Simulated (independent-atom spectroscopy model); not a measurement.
**X-ray reflectivity of MoS₂ / CoSi₂ / Zr / CeO₂ / SiC**

Model calculation of the specular X-ray reflectivity by Parratt recursion with Névot-Croce roughness and Henke factors; no beam divergence or background; θ is the grazing angle of incidence, not 2θ. Photon energy 6930.3 eV; layers from the top.

```
layer  density (g/cm³)  thickness (nm)  roughness of its top (nm)
 MoS₂             5.05            5.42                       0.22
CoSi₂              4.7            2.01                       0.33
   Zr             6.42            6.04                       0.67
 CeO₂             7.13            34.1                       0.63
  SiC             3.21       substrate                       0.34
```

```tsv
θ (°)	log₁₀ R
0.07	-0.01
0.09	-0.01
0.11	-0.02
0.13	-0.02
0.15	-0.03
0.17	-0.03
0.19	-0.03
0.21	-0.04
0.23	-0.04
0.25	-0.05
0.27	-0.06
0.29	-0.07
0.31	-0.08
0.33	-0.10
0.35	-0.13
0.37	-0.18
0.39	-0.29
0.41	-0.52
0.43	-0.90
0.45	-1.45
0.47	-1.95
0.49	-2.00
0.51	-2.08
0.53	-1.79
0.55	-1.66
0.57	-1.78
0.59	-1.87
0.61	-1.76
0.63	-1.73
0.65	-1.89
0.67	-2.11
0.69	-2.07
0.71	-1.98
0.73	-2.06
0.75	-2.31
0.77	-2.40
0.79	-2.25
0.81	-2.19
0.83	-2.32
0.85	-2.56
```

The reflectivity stays below one half from 0.41° on. Away from its ends the grid shows 4 minima deeper than 0.02 in log₁₀ R, and log₁₀ R is -2.6 at 0.85°.
